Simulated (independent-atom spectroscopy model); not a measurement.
Calculated: specular X-ray reflectivity by Parratt recursion with Névot-Croce roughness and Henke factors; no beam divergence or background; θ is the grazing angle of incidence, not 2θ. Photon energy 8047.8 eV (λ = 1.5406 Å).

Problem. A film of PbS lies on Si (density 2.33 g/cm³, roughness 0.36 nm). What thickness, density and surface roughness give this curve?

(θ (°), log₁₀ R): (0.100, -0.03), (0.150, -0.05), (0.200, -0.07), (0.250, -0.11), (0.300, -0.19), (0.350, -0.41), (0.400, -1.06), (0.450, -1.94), (0.500, -1.55), (0.550, -1.67), (0.600, -2.21), (0.650, -3.37), (0.700, -2.68), (0.750, -2.45), (0.800, -2.61), (0.850, -3.18), (0.900, -5.48), (0.950, -3.51), (1.000, -3.21), (1.050, -3.30), (1.100, -3.73), (1.150, -4.83), (1.200, -4.32), (1.250, -3.90), (1.300, -3.88), (1.350, -4.15), (1.400, -4.68), (1.450, -4.83), (1.500, -4.51), (1.550, -4.42), (1.600, -4.55), (1.650, -4.83), (1.700, -5.05), (1.750, -4.98), (1.800, -4.91), (1.850, -4.95), (1.900, -5.11), (1.950, -5.27), (2.000, -5.32), (2.050, -5.31), (2.100, -5.34), (2.150, -5.42), (2.200, -5.53), (2.250, -5.61), (2.300, -5.66), (2.350, -5.69), (2.400, -5.75), (2.450, -5.83), (2.500, -5.91), (2.550, -5.97)

Solution. The curve was made with thickness 15.9 nm, density 6.89 g/cm³ and roughness 0.95 nm. In a fit the fringe spacing fixes the thickness, the fringe contrast, and the critical angle where the film's is the higher one, the density, and the decay at high angle the roughness. Three successive clear minima on this grid, from 1.15° to 1.7°, give λ/(2Δsin θ) ≈ 16 nm without a refraction correction.
